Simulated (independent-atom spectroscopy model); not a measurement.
Sr₂Bi₂Se₃O₂: microprobe k-ratios

Material: Sr₂Bi₂Se₃O₂, density 6.225 g/cm³ (from a DFT-relaxed cell). k-ratios are calculated against notional pure-element standards by Monte Carlo with 8000 tracks; absorption is included, secondary fluorescence is not, and H to Be give no line. Absorption of lines under 1 keV comes from tables that are poor there, so their k-ratios are uncertain by tens of per cent; lines near an edge of the matrix are ill-defined too.

Input settings:

```yaml
task: "epma"
elements: ["Sr", "Bi", "Se", "O"]
counts: [2, 2, 3, 2]
density: 6.225   # g/cm^3
beam_energy: 10.0   # keV
take_off_angle: 40   # deg
```

Beam 10 keV at normal incidence, take-off angle 40°.

| line | mass share (%) | k-ratio | k / mass fraction | escaping fraction | mean depth (nm) |
| --- | --- | --- | --- | --- | --- |
| Sr Lα | 20.3 | 0.183 | 0.90 | 0.76 | 150 |
| Bi Mα | 48.5 | 0.393 | 0.81 | 0.83 | 140 |
| Se Lα | 27.5 | 0.253 | 0.92 | 0.75 | 150 |
| O Kα | 3.7 | 0.0211 | 0.57 | 0.31 | 160 |

Run: 0.45 s of CPU time on 1 thread of Intel(R) Xeon(R) Processor @ 2.60GHz (shared host), peak memory 0.87 GiB. The time includes the standards where they had not yet been cached.
